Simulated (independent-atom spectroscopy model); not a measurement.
## X-ray reflectivity of SnO₂ / Ru / AlAs / InP

Simulated: specular X-ray reflectivity by Parratt recursion with Névot-Croce roughness and Henke factors; no beam divergence or background; θ is the grazing angle of incidence, not 2θ. Photon energy 10000 eV; layers from the top.

| layer | density (g/cm³) | thickness (nm) | roughness of its top (nm) |
| --- | --- | --- | --- |
| SnO₂ | 6.85 | 34.9 | 0.83 |
| Ru | 11.16 | 15.3 | 0.39 |
| AlAs | 3.34 | 7.19 | 0.75 |
| InP | 4.81 | substrate | 0.53 |

(θ (°), log₁₀ R): (0.060, -0.01), (0.070, -0.01), (0.080, -0.02), (0.090, -0.02), (0.100, -0.02), (0.110, -0.02), (0.120, -0.02), (0.130, -0.03), (0.140, -0.03), (0.150, -0.03), (0.160, -0.04), (0.170, -0.04), (0.180, -0.04), (0.190, -0.05), (0.200, -0.05), (0.210, -0.06), (0.220, -0.06), (0.230, -0.07), (0.240, -0.08), (0.250, -0.09), (0.260, -0.11), (0.270, -0.14), (0.280, -0.20), (0.290, -0.38), (0.300, -0.76), (0.310, -0.46), (0.320, -0.54), (0.330, -1.29), (0.340, -1.20), (0.350, -0.59), (0.360, -0.55), (0.370, -0.80), (0.380, -1.64), (0.390, -1.41), (0.400, -1.06), (0.410, -1.18), (0.420, -1.60), (0.430, -1.73), (0.440, -1.57), (0.450, -1.70), (0.460, -2.43), (0.470, -2.62), (0.480, -1.72), (0.490, -1.45), (0.500, -1.43), (0.510, -1.61), (0.520, -2.05), (0.530, -3.18), (0.540, -2.71), (0.550, -2.17), (0.560, -2.05), (0.570, -2.15), (0.580, -2.42), (0.590, -2.68), (0.600, -2.57), (0.610, -2.44), (0.620, -2.50), (0.630, -2.88), (0.640, -4.22), (0.650, -2.96)

The reflectivity stays below one half from 0.29° on. Away from its ends the grid shows 8 minima deeper than 0.02 in log₁₀ R, and log₁₀ R is -3.0 at 0.65°.
